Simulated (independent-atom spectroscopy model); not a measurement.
Model calculation of the specular X-ray reflectivity by Parratt recursion with Névot-Croce roughness and Henke factors; no beam divergence or background; θ is the grazing angle of incidence, not 2θ. Photon energy 8047.8 eV (λ = 1.5406 Å).

Q: A film of BN lies on InP (density 4.81 g/cm³, roughness 0.3 nm). What thickness, density and surface roughness give this curve?

(θ (°), log₁₀ R): (0.100, 0.00), (0.150, 0.00), (0.200, -0.01), (0.250, -0.12), (0.300, -0.46), (0.350, -1.02), (0.400, -1.74), (0.450, -2.87), (0.500, -2.34), (0.550, -2.21), (0.600, -2.43), (0.650, -3.05), (0.700, -3.90), (0.750, -3.20), (0.800, -3.02), (0.850, -3.19), (0.900, -3.69), (0.950, -4.38), (1.000, -3.87), (1.050, -3.65), (1.100, -3.74), (1.150, -4.13), (1.200, -4.66), (1.250, -4.41), (1.300, -4.18), (1.350, -4.22), (1.400, -4.49), (1.450, -4.88), (1.500, -4.84), (1.550, -4.64), (1.600, -4.64), (1.650, -4.82), (1.700, -5.10), (1.750, -5.16), (1.800, -5.05), (1.850, -5.02), (1.900, -5.14), (1.950, -5.34), (2.000, -5.44), (2.050, -5.39), (2.100, -5.38), (2.150, -5.45), (2.200, -5.59), (2.250, -5.69), (2.300, -5.70), (2.350, -5.70), (2.400, -5.75), (2.450, -5.85), (2.500, -5.94), (2.550, -5.98), (2.600, -6.00), (2.650, -6.04), (2.700, -6.12), (2.750, -6.19), (2.800, -6.24), (2.850, -6.28), (2.900, -6.32), (2.950, -6.38), (3.000, -6.45), (3.050, -6.50)

A: The curve was made with thickness 16.8 nm, density 2.03 g/cm³ and roughness 0.76 nm. In a fit the fringe spacing fixes the thickness, the fringe contrast the density (the film is lighter than the substrate, whose critical angle can dominate), and the decay at high angle the roughness. Three successive clear minima on this grid, from 1.45° to 2°, give λ/(2Δsin θ) ≈ 16 nm without a refraction correction.
